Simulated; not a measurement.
This input for PaGe₂ (AlB2-type structure) was spoiled on purpose:

```yaml
crystal:
  lattice:
    - [4.30838778507, -2.886767172282e-11, 0.0]
    - [-2.15419389251, 3.73117327124, 0.0]
    - [0.0, 0.0, 3.7517891248]
  atoms:
    - { symbol: Pa, position: [0.0, 0.0, 0.0], spin: 2.0 }
    - { symbol: Ge, position: [0.3333333333333, 0.6666666666667, 0.5] }
    - { symbol: Ge, position: [0.6666666666667, 0.3333333333333, 0.5] }
basis:
  ecutwfc: 420
  ecutrho_ratio: 4
kpoints:
  mp_grid: { grid: [8, 8, 8] }
hamiltonian:
  xc: pbesol
scf:
  occupations: { method: gaussian, width: 0.05 }
  max_iter: 50
output:
  forces: true
  stress: true
```

Launched as:
```sh
dft run input.yaml --threads 4 --pin off --max-ram 4096MiB --backend cpu --events-out ev --progress --plain --runs-dir out
```

Q: What is wrong with it?

A: A moment without spin polarisation. Against the sound input: magnetization: {"spin_polarized": true} → null; crystal.atoms[0].spin: 2.0 (the cap on iterations is only a precaution).

What the program printed:

```
Error: inconsistent input (magnetization.spin_polarized): false but per-atom `spin:`, `per_species`, `initial_magnetization`, `magnetic_field`, or `spin_locking` is set
```

The input was refused before any iteration. Run time: 0.01 s on 4 threads of Arm Neoverse V2, with other jobs on the host, peak memory 0.06 GiB. The run before the change (PBEsol, 420 eV, 8×8×8 mesh) gave:

| run | P (GPa) | gap on the mesh (eV) | cell moment (μB) | largest force component (eV/Å) |
| --- | --- | --- | --- | --- |
| sound | 0.0 | metal | 0.00 | 0.000 |

This is a trial structure made by placing the elements on a prototype's sites, so it needn't be the stable form.

Of that run: The starting moments died out; a magnetic state reached from other starts isn't excluded.
